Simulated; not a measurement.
CdInNO in space group P3m1 (No. 156; In on 1b, Cd on 1c, O on 1b, N on 1c) at seven volumes, plane-wave PAW PBE, shape and atoms relaxed at each. One row is withheld.

| V (Å³/atom) | P (GPa) |
|---|---|
| 14.956 | ? |
| 15.449 | 7.64 |
| 15.942 | 3.49 |
| 16.435 | 0.00 |
| 16.928 | -2.95 |
| 17.421 | -5.43 |
| 17.914 | -7.52 |

Problem. Fit the shown pressures and predict the withheld one.

Solution. Third-order Birch–Murnaghan: P = (3/2)B₀(x^(7/2) − x^(5/2))[1 + (3/4)(B′ − 4)(x − 1)] with x = (V₀/V)^(2/3). Least squares on the six rows gives V₀ = 16.435 Å³/atom, B₀ = 106.8 GPa, B′ = 4.70. At V = 14.956, x = 1.0649 and P = 12.58 GPa. The run itself gave 12.55 GPa.

The start of the workflow was typed in or built on a structure type; neither database checked (COD, Materials Project) lists it. Its standing as an ambient phase is unchecked. Symmetry was held in the PBE relaxation; whether a distortion lowers the energy is not shown.

Potentials: the earlier of the program's two PAW sets.
